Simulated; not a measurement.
ScF3: distorted cells

Level of theory: DFT PBE, scalar-relativistic, plane waves, PAW.

Settings: cutoff 420 eV, Γ-centred mesh 9×9×9 on the computed 4-atom cell, Gaussian smearing of 0.02 eV; no spin polarisation.

Reference cell:

```
CELL_PARAMETERS angstrom
2.83342 1.63587 2.33926
-2.83342 1.63587 2.33926
0.00000 -3.27175 2.33926
ATOMIC_POSITIONS crystal
Sc 0.00000 0.00000 0.00000
F 0.50000 0.27500 0.72500
F 0.72500 0.50000 0.27500
F 0.27500 0.72500 0.50000
```

Each variant moves atoms of this cell by the vectors given, if any (Å), and then applies a symmetric strain (tensor components, Cartesian axes). The reference cell isn't relaxed at this level. Energies are per atom at zero smearing, counted from the lowest variant. Pressure is positive in compression.

1. strain (xx yy zz yz xz xy, %) 1.41 1.41 4.41 0.00 0.00 0.00; moves: Sc1 (0.000, 0.000, -0.072); F2 (0.047, -0.016, 0.024); F3 (-0.010, 0.049, 0.024); F4 (-0.038, -0.033, 0.024)
2. strain (xx yy zz yz xz xy, %) 2.77 2.77 5.78 0.00 0.00 0.00; moves: Sc1 (0.000, 0.000, 0.147); F2 (0.061, -0.003, -0.049); F3 (-0.028, 0.054, -0.049); F4 (-0.033, -0.051, -0.049)
3. strain (xx yy zz yz xz xy, %) 5.21 5.21 2.21 0.00 0.00 0.00; moves: F2 (0.087, -0.150, 0.000); F3 (0.087, 0.150, 0.000); F4 (-0.173, 0.000, 0.000)
4. no strain; moves: Sc1 (-0.007, -0.078, 0.128)
5. no strain; moves: F3 (0.090, 0.000, 0.000)
6. strain (xx yy zz yz xz xy, %) 1.95 1.95 10.95 0.00 0.00 0.00; moves: Sc1 (0.000, 0.000, 0.169); F2 (0.036, -0.263, -0.056); F3 (0.210, 0.163, -0.056); F4 (-0.246, 0.100, -0.056)

```json
{"variant": "1", "ΔE (meV/atom)": "479.5", "P (GPa)": "-18.09", "largest force (eV/Å)": "3.69", "gap on mesh (eV)": "1.92", "space group": "R3"}
{"variant": "2", "ΔE (meV/atom)": "590.3", "P (GPa)": "-18.27", "largest force (eV/Å)": "3.53", "gap on mesh (eV)": "1.77", "space group": "R3"}
{"variant": "3", "ΔE (meV/atom)": "?", "P (GPa)": "?", "largest force (eV/Å)": "?", "gap on mesh (eV)": "?", "space group": "?"}
{"variant": "4", "ΔE (meV/atom)": "495.1", "P (GPa)": "-16.37", "largest force (eV/Å)": "4.21", "gap on mesh (eV)": "1.87", "space group": "P1"}
{"variant": "5", "ΔE (meV/atom)": "?", "P (GPa)": "?", "largest force (eV/Å)": "?", "gap on mesh (eV)": "?", "space group": "?"}
{"variant": "6", "ΔE (meV/atom)": "0.0", "P (GPa)": "-18.88", "largest force (eV/Å)": "2.90", "gap on mesh (eV)": "2.68", "space group": "R3"}
```

Task: Give the withheld rows.

Result:
```
variant  ΔE (meV/atom) P (GPa) largest force (eV/Å) gap on mesh (eV) space group
      3          365.3   -19.02                  2.57              1.64          R32
      5          456.6   -16.82                  4.13              1.90           P1
```

An odd mesh misses points on the zone edge, so a gap read on it can be too wide.

Run times: 6 timed runs behind this (PBE single point; inputs of 4 atoms) took 25 to 79 s of wall time each (median 33 s), on one thread (processor not recorded). Launch command: `dft run input.yaml --threads 1 --pin off --max-ram 1331MiB --backend cpu --events-out ev --progress --plain --runs-dir out`. The program was a development build.
